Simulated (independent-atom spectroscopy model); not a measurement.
Calculated: specular X-ray reflectivity by Parratt recursion with Névot-Croce roughness and Henke factors; no beam divergence or background; θ is the grazing angle of incidence, not 2θ. Photon energy 17479.3 eV (λ = 0.7093 Å).

Task: A film of TiO₂ lies on SiO₂ (density 2.2 g/cm³, roughness 0.8 nm). What thickness, density and surface roughness give this curve?

```
θ (°)  log₁₀ R
 0.06    -0.01
 0.07    -0.01
 0.08    -0.01
 0.09    -0.01
  0.1    -0.01
 0.11    -0.02
 0.12    -0.04
 0.13    -0.37
 0.14    -0.61
 0.15    -1.08
 0.16    -1.38
 0.17    -1.15
 0.18    -1.67
 0.19    -1.95
  0.2    -1.59
 0.21    -1.79
 0.22    -2.42
 0.23    -2.16
 0.24    -1.98
 0.25    -2.25
 0.26    -2.78
 0.27    -2.48
 0.28    -2.32
 0.29    -2.55
  0.3    -3.05
 0.31    -2.82
 0.32    -2.62
 0.33    -2.78
 0.34    -3.23
 0.35    -3.17
 0.36    -2.91
 0.37    -2.97
 0.38    -3.35
 0.39    -3.50
  0.4    -3.21
 0.41    -3.17
 0.42    -3.43
 0.43    -3.75
 0.44    -3.53
 0.45    -3.38
```

Result: The curve was made with thickness 44.5 nm, density 3.69 g/cm³ and roughness 0.49 nm. In a fit the fringe spacing fixes the thickness, the fringe contrast, and the critical angle where the film's is the higher one, the density, and the decay at high angle the roughness. Three successive clear minima on this grid, from 0.34° to 0.43°, give λ/(2Δsin θ) ≈ 45 nm without a refraction correction.
